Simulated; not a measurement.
Task: Free-standing sheets of SrZr2O5, perovskite (001) sheet AB2X5 layer and VGe2N4, MA2Z4 (prismatic core, outer Z over the empty site)-type layer are relaxed with r²SCAN+D4 in a plane-wave PAW code. Aligned at the vacuum level, what band offsets and what type of junction result?

Result: SrZr2O5: VBM -4.35, CBM -1.17 eV; VGe2N4: VBM -6.03, CBM -5.94 eV. Valence offset 1.68 eV (SrZr2O5 higher), conduction offset 4.77 eV (VGe2N4 lower): type III (broken gap).

Natural alignment of Kohn–Sham levels: no interface dipole, strain or quasiparticle shift.

Spin orders computed, not proven ground states: VGe2N4, MA2Z4 (prismatic core, outer Z over the empty site)-type layer ferromagnetic. All cells were relaxed under the symmetry of their starts (and spin orders); stability against distortions was not tested throughout. Rows with no word on spin ran without spin polarisation. Spin–orbit coupling is left out wherever it is not named. Constructed layers (a layer type filled with these elements): SrZr2O5, perovskite (001) sheet AB2X5 layer; VGe2N4, MA2Z4 (prismatic core, outer Z over the empty site)-type layer.

Potentials: the later of the program's two PAW sets.
